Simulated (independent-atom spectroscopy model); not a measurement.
## X-ray reflectivity of NiO / Fe / Ni / Si

Calculated: specular X-ray reflectivity by Parratt recursion with Névot-Croce roughness and Henke factors; no beam divergence or background; θ is the grazing angle of incidence, not 2θ. Photon energy 8047.8 eV; layers from the top.

```
layer  density (g/cm³)  thickness (nm)  roughness of its top (nm)
  NiO             5.96            1.61                       0.41
   Fe             7.04            1.88                       0.54
   Ni             8.63            4.58                       0.56
   Si             2.33       substrate                       0.44
```

```tsv
θ (°)	log₁₀ R
0.1	-0.01
0.15	-0.02
0.2	-0.03
0.25	-0.09
0.3	-0.17
0.35	-0.29
0.4	-0.46
0.45	-0.70
0.5	-1.02
0.55	-1.45
0.6	-2.05
0.65	-3.23
0.7	-3.24
0.75	-2.56
0.8	-2.35
0.85	-2.31
0.9	-2.37
0.95	-2.52
1	-2.74
1.05	-3.07
1.1	-3.59
1.15	-4.54
1.2	-4.34
1.25	-3.76
1.3	-3.51
1.35	-3.42
1.4	-3.43
1.45	-3.51
1.5	-3.67
1.55	-3.92
1.6	-4.31
1.65	-4.98
1.7	-5.87
1.75	-4.96
1.8	-4.57
1.85	-4.40
1.9	-4.35
1.95	-4.39
2	-4.51
2.05	-4.72
2.1	-5.07
2.15	-5.66
2.2	-6.63
2.25	-5.75
2.3	-5.29
2.35	-5.08
2.4	-4.98
2.45	-4.98
2.5	-5.04
2.55	-5.17
2.6	-5.38
2.65	-5.69
2.7	-6.18
2.75	-6.94
2.8	-6.70
2.85	-6.21
2.9	-5.97
2.95	-5.87
3	-5.86
3.05	-5.92
```

The reflectivity stays below one half from 0.4° on. Away from its ends the grid shows 5 minima deeper than 0.02 in log₁₀ R, and log₁₀ R is -5.9 at 3.05°.
